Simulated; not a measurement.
fluorite-structured RaF2

Method: LDA, scalar-relativistic; no spin polarisation; PAW, 600 eV, Γ-centred 8×8×8 mesh, 0.05 eV Gaussian smearing. The datasets are the program's generated set soft_2.

```
Ra F
1.0
     0.00000    3.12452    3.12452
     3.12452    0.00000    3.12452
     3.12452    3.12452    0.00000
Ra F
1 2
Direct
  0.00000 0.00000 0.00000
  0.25000 0.25000 0.25000
  0.75000 0.75000 0.75000
```

The start was a prototype's sites filled with these elements; the Crystallography Open Database holds the compound in this structure.

At this volume the pressure is -0.38 GPa; it isn't quite the equilibrium of this level of theory.

The cell has space group Fm-3m (read at 0.01 Å). In it the stress is -0.38, -0.38, -0.38, 0.00, 0.00, 0.00 GPa and the largest force component 0.000 eV/Å. Each change below starts from this cell, without further relaxation. Stress is in GPa, positive in compression, in the order xx, yy, zz, yz, xz, xy; energies are counted from the cell above.

Question: One atom was moved along a Cartesian axis, and these forces appeared. Which atom, and about how far?
```tsv
atom	Fx (eV/Å)	Fy	Fz
Ra1	0.000	0.397	0.000
F2	0.000	0.206	0.000
F3	0.000	-0.603	0.000
```

Answer: Atom 3 (F) is moved by 0.20 Å along y; the energy changes by 59.9 meV per cell.

Question: What stress follows from an engineering strain of 2 % in zz, atoms carried along?

Answer: -1.30, -1.30, -2.17, 0.00, 0.00, 0.00 GPa; the energy changes by 9.7 meV per cell. The gap on the mesh goes from 5.89 eV to 5.82 eV.
The change of the stress over the strain gives a clamped-atom stiffness of about 90 GPa for this component, a secant value that lies under the elastic constant in tension and over it in compression, by several per cent for each per cent of strain.
In a harmonic crystal the energy would rise by V(½Cε² − σ₀ε), with σ₀ the stress of the unstrained cell, = 9.7 meV, which matches.

Kohn–Sham gaps of semilocal functionals lie under measured ones, often by a third or more. For elements this heavy, spin–orbit coupling would shift levels and gaps; it isn't included here.

Timing: 3 timed runs behind this (LDA single point; inputs of 3 atoms) needed 5.5 to 17 s of wall time each, on 4 threads of Arm Neoverse N1. Launch command: `dft run input.yaml --threads 4 --pin off --max-ram 4096MiB --backend cpu --events-out ev --progress --plain --runs-dir out`. The hosts were shared, so the times are rough. The program was a development build.
